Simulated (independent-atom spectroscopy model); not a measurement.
Microprobe k-ratios of NaCaVO₄

Material: NaCaVO₄, density 3.06 g/cm³ (from a cell in the Crystallography Open Database). Simulated microprobe data: single-scattering Monte Carlo (8000 tracks, Dirac elastic cross sections, Joy-Luo stopping), k-ratios against notional pure-element standards, absorption on the way out, no fluorescence or Coster-Kronig feeding. H to Be give no line. Absorption of lines under 1 keV comes from tables that are poor there, so their k-ratios are uncertain by tens of per cent; lines near an edge of the matrix are ill-defined too.

Input settings:

```yaml
task: "epma"
elements: ["Na", "Ca", "V", "O"]
counts: [1, 1, 1, 4]
density: 3.06   # g/cm^3
beam_energy: 25.0   # keV
take_off_angle: 40   # deg
```

Beam 25 keV at normal incidence, take-off angle 40°.

| line | mass share (%) | k-ratio | k / mass fraction | escaping fraction | mean depth (nm) |
| --- | --- | --- | --- | --- | --- |
| Na Kα | 12.9 | 0.0300 | 0.23 | 0.15 | 1500 |
| Ca Kα | 22.5 | 0.217 | 0.96 | 0.89 | 1400 |
| V Kα | 28.6 | 0.237 | 0.83 | 0.88 | 1300 |
| O Kα | 36.0 | 0.0473 | 0.13 | 0.05 | 1600 |

Run: 1.3 s of CPU time on 1 thread of Intel(R) Xeon(R) Processor @ 2.60GHz (shared host), peak memory 0.87 GiB. The time includes the standards where they had not yet been cached.
